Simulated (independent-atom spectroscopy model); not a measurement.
## GdCu₂: electron backscattering and penetration

Material: GdCu₂, density 8.767 g/cm³ (from a DFT-relaxed cell). Monte Carlo simulation with 6000 electron tracks, free-atom Dirac elastic cross sections and the Joy-Luo stopping power; no straggling, secondaries or channelling.

Beam tilt 60° from the normal.

```csv
beam (keV),backscatter coefficient,mean exit energy / beam energy,depth holding 99 % of tracks (nm),median deposition depth (nm),radius holding 90 % of exits (nm)
2,0.53,0.74,30,6.6,18
20,0.57,0.81,980,260,570
30,0.57,0.82,1900,510,1100
```

Run: 0.84 s of CPU time on 1 thread of Intel(R) Xeon(R) Processor @ 2.60GHz (shared host), peak memory 0.87 GiB.
